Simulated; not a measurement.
Relaxed P (space group R-3m):

```yaml
crystal:
  lattice:
    - [3.42805, 1.97918, 5.82947]
    - [0.00000, 1.97918, 5.82947]
    - [0.00000, -1.97918, 2.91473]
  atoms:
    - { symbol: P, position: [0.00000, 0.23375, 0.23375] }
    - { symbol: P, position: [0.50000, 0.23375, 0.23375] }
    - { symbol: P, position: [0.00000, 0.76625, 0.76625] }
    - { symbol: P, position: [0.50000, 0.76625, 0.76625] }
```

The atoms are displaced by Q × the pattern below (from a DFPT mode at F = (0.5, 0.5, 0.0), largest move 1; Q in Å), at fixed cell. (q is in reciprocal vectors of the primitive cell; the cell shown is doubled to hold the pattern.)

```
atom       x      y      z
----  ------  -----  -----
P1     1.000  0.000  0.000
P2    -1.000  0.000  0.000
P3    -1.000  0.000  0.000
P4     1.000  0.000  0.000
```

All values below come from LDA (plane waves to 420 eV, PAW, scalar-relativistic). k mesh 16×16×16 (Γ-centred), Fermi-Dirac smearing 0.05 eV. The energy includes the smearing's −TS. With partly filled bands, energies and forces of such displacements shift with the k mesh and the smearing. P was relaxed with its symmetry unable to fall. This structure of P comes from the Materials Project and wasn't matched to a measured cell, so whether it has been observed is unchecked; the measured ambient cells at hand have space group No. 13 or 64. The zero of ΔE is the undisplaced structure. The last digit holds for this mesh only.

```tsv
Q (Å)	ΔE (meV/cell)
-0.1000	73.4
-0.0833	51.0
-0.0667	32.7
-0.0500	18.4
-0.0333	withheld
-0.0167	2.0
0.0000	0.0
0.0167	2.0
0.0333	withheld
0.0500	18.4
0.0667	32.7
0.0833	51.0
0.1000	73.4
```

Question: Fit an even polynomial form (powers 2, 4) to the given rows and predict ΔE at Q = 0.0333.

Answer: Least squares on the 11 given rows: ΔE = (7363)·Q² + (-2258)·Q⁴, in meV/cell with Q in Å; root-mean-square residual 0.02 meV/cell. At 0.0333 the fit gives 8.2 meV/cell; the calculation gives 8.2 meV/cell, the same to the digits shown. The quadratic term alone would give 8.2 meV/cell.

(For displaced atoms, the force is minus the slope of the energy, and its curvature is a force constant, which sets phonon frequencies.)
